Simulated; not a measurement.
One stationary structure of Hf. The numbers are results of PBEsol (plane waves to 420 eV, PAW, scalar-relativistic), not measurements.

```cif
data_Hf2
_chemical_formula_sum 'Hf2'
_space_group_name_H-M_alt 'P 1'
_space_group_IT_number 1
_cell_length_a 3.15907
_cell_length_b 3.15907
_cell_length_c 4.99987
_cell_angle_alpha 90.000
_cell_angle_beta 90.000
_cell_angle_gamma 120.000
loop_
_space_group_symop_operation_xyz
  'x, y, z'
loop_
_atom_site_label
_atom_site_type_symbol
_atom_site_fract_x
_atom_site_fract_y
_atom_site_fract_z
_atom_site_occupancy
Hf1 Hf 0.33333 0.66667 0.75000 1
Hf2 Hf 0.66667 0.33333 0.25000 1
```

Problem. Determine the symmetry and give the standard cell with its independent sites.

Solution. Space group P6₃/mmc (No. 194); a = 3.1591 Å, b = 3.1591 Å, c = 4.9999 Å, α = 90.00°, β = 90.00°, γ = 120.00°

```
atom  site  symmetry       x       y       z
----  ----  --------  ------  ------  ------
Hf      2d      -6m2  0.6667  0.3333  0.2500
```

This is the hcp (Mg type).

Problem. Give the shortest distances between elements (the closest pairs, up to four, under 3.6 Å).

Solution. Hf–Hf 3.09 Å.

| Quantity | Value |
|---|---|
| Volume per atom | 21.61 Å³ |
| Band gap | no gap (metallic) |
| Density of states at the Fermi level | about 0.70 states/eV/atom (0.05 eV Fermi–Dirac broadening, 17×17×9 k-mesh) |

No spin polarisation in the result.

The run could not lose the symmetry of its start.

It was reached from a disturbed copy of a Im-3m (No. 229) cell (bcc (W type)), against which it lies -0.17 eV/atom.
